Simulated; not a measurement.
Nb2C in space group P-3m1 (No. 164; Nb on 2d, C on 1a), a = b = 3.138 Å, c = 4.988 Å, α = β = 90.00°, γ = 120.00°.

Relaxed with PBE.

Q: Decompose the optical modes at the zone centre into irreducible representations, and say which are infrared and Raman allowed.

A: Point group -3m: Γ_opt = A1g + A2u + Eg + Eu. Infrared: A2u, Eu. Raman: A1g, Eg.

Q: Assign frequencies (DFPT, DFT-PBE with PAW potentials).

A: Eg 154, A1g 277, A2u 594, Eu 610 cm⁻¹.

The workflow started from a Materials Project entry (that database holds measured and hypothetical structures alike); the Crystallography Open Database copy checked does not list it. Its standing as an ambient phase is unchecked. The cell was relaxed with PBE under the symmetry of its start; of distortions, only those at the zone centre were tested. The run is not spin-polarised. As this level gives no gap, phonon frequencies hold no LO–TO term and depend on the k-mesh and smearing (Fermi–Dirac, 0.1 eV here).

Potentials: the later of the program's two PAW sets.
